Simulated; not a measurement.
GaN (rock salt, space group No. 225) is relaxed with DFT-PBEsol with PAW potentials. What lattice parameters of the conventional cell result?

a = 4.220 Å.

Is it a metal or does it have a gap at this level?

A gap of 0.54 eV, indirect.

Space group Fm-3m (rock salt). This is a known high-pressure phase of the composition, computed here at zero pressure and temperature. The cell was relaxed with PBEsol under the symmetry of its start; phonons on a q-mesh show no instability. Spin–orbit coupling is left out wherever it is not named.

Potentials: the later of the program's two PAW sets.
